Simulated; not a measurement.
Mg2SnS4: Electric field gradients

The cell is a Materials Project structure (computed, not necessarily an observed phase), taken as it stands.

Space group Pnma (No. 62); a = 12.9995, b = 7.5414, c = 6.2421 Å.

| site | Wyckoff | site symmetry | x | y | z |
| --- | --- | --- | --- | --- | --- |
| Mg1 | 4a | -1 | 0.0000 | 0.5000 | 0.0000 |
| Mg5 | 4c | .m. | 0.2298 | 0.7500 | 0.4947 |
| Sn | 4c | .m. | 0.4094 | 0.7500 | 0.9231 |
| S13 | 4c | .m. | 0.4080 | 0.7500 | 0.3016 |
| S17 | 4c | .m. | 0.5750 | 0.7500 | 0.7494 |
| S21 | 8d | 1 | 0.3313 | 0.5043 | 0.7404 |

One atom of each set is listed.

Method: Kohn–Sham DFT, r2SCAN, plane waves and PAW, scalar-relativistic, 500 eV cutoff, Γ-centred 3×4×5 k-points, Fermi–Dirac smearing 0.02 eV.

V_zz is the principal component of the electric field gradient with the largest magnitude, η = (V_xx − V_yy)/V_zz and C_Q = eQV_zz/h.

²⁵Mg: I = 5/2, Q = 199.4 mb; ³³S: I = 3/2, Q = -69.40 mb. Nuclear quadrupole moments: year-2017 set (Pyykkö).

Q: Which values are expected at the nuclei?

A: 

```
site  atoms                          first shell  V_zz (10²¹ V/m²)     η  C_Q (MHz)
 Mg1      4                   6 S at 2.55–2.66 Å             -0.43  0.29      -2.07
 Mg5      4                   6 S at 2.57–2.74 Å             -0.44  0.67      -2.10
  Sn      4                   4 S at 2.36–2.41 Å             -3.87  0.60          –
 S13      4  1 Sn at 2.36 Å, 3 Mg at 2.55–2.61 Å             15.49  0.10      -26.0
 S17      4  1 Sn at 2.41 Å, 3 Mg at 2.57–2.63 Å             11.91  0.35      -20.0
 S21      8  1 Sn at 2.40 Å, 3 Mg at 2.61–2.74 Å             12.47  0.20      -20.9
```

At S13, S17 and S21 V_zz points along its shortest bond, to Sn (within 7°) in each case.

Sn has no stable isotope with a ground-state quadrupole moment in the table, so no C_Q is given.

Without spin–orbit coupling (the program notes it for Sn) the gradients can shift by some per cent, and by up to a factor of two, as the program warns. With these PAW files V_zz is typically within 2 to 3 % of all-electron values, but misses above 10 % occur on Sn.

Hardware: 1 thread of Intel Xeon Processor @ 2.50GHz (Skylake/Cascade Lake) (x86_64; 62 cores open to the job, memory cap 3.0 GiB, no GPU), a shared host with a load of 0.9 a core. Wall time 7.9 min, CPU time 7.9 min, peak memory 2.5 GiB.
